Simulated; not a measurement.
Data:

Ce:
```yaml
crystal:
  lattice:
    - [2.84943, 1.64851, 0.00000]
    - [-2.84943, 1.64851, 0.00000]
    - [-1.89201, 0.00000, 2.69129]
  atoms:
    - { symbol: Ce, position: [0.00000, 0.00000, 0.50000] }
```

This is the r²SCAN-relaxed structure.

Task: All from r²SCAN (plane waves, PAW), unless another level is named. Predict the density of states at the Fermi level.

Result: 1.4 states/eV per atom (mean over ±0.08 eV).

Space group C2/m (nearly fcc (Cu type)). The cell lies within 0.08 Å of space group Fm-3m (fcc (Cu type)), so the lower symmetry may be a remainder of the relaxation. The cell keeps a stress of up to 0.3 GPa. The cell was relaxed with r²SCAN under the symmetry of its start. No spin polarisation was allowed. The 4f shell is in the valence. No Hubbard U is applied. Spin–orbit coupling is left out wherever it is not named.

Potentials: the later of the program's two PAW sets.
